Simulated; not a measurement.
Starting cell, Mg$_{2}$Si (antifluorite type, space group Fm-3m):

```
CELL_PARAMETERS angstrom
      0.00000     3.16894     3.16894
      3.16894     0.00000     3.16894
      3.16894     3.16894     0.00000
ATOMIC_POSITIONS crystal
  Si 0.00000 0.00000 0.00000
  Mg 0.25000 0.25000 0.25000
  Mg 0.75000 0.75000 0.75000
```

In this cell atom 1 (Si, nearest neighbour Mg at 2.744 Å; its periodic images, 4.5 Å or more away, move with it) is moved by s along Cartesian [110], unit vector (0.707, 0.707, 0.000); all other atoms and the cell stay fixed.

Calculation: r2SCAN (plane waves to 500 eV, PAW, scalar-relativistic). k mesh 7×7×7 (Γ-centred), Fermi-Dirac smearing 0.05 eV. The energy includes the smearing's −TS. Mg2Si was relaxed with its symmetry unable to fall. ΔE is measured from the undisplaced structure.

| s (Å) | ΔE (meV/cell) |
|---|---|
| -0.550 | 946 |
| -0.440 | 573 |
| -0.330 | withheld |
| -0.220 | 132 |
| -0.110 | 32 |
| 0.000 | 0 |
| 0.110 | 32 |
| 0.220 | 132 |
| 0.330 | withheld |
| 0.440 | 573 |
| 0.550 | 946 |

Task: Fit an even polynomial form (powers 2, 4) to the given rows and predict ΔE at s = 0.330.

Result: Least squares on the 9 given rows: ΔE = (2658)·s² + (1552)·s⁴, in meV/cell with s in Å; root-mean-square residual 0.3 meV/cell. At 0.330 the fit gives 308 meV/cell; the calculation gives 308 meV/cell, the same to the digits shown. The quadratic term alone would give 289 meV/cell.

(For displaced atoms, the force is minus the slope of the energy, and its curvature is a force constant, which sets phonon frequencies.)
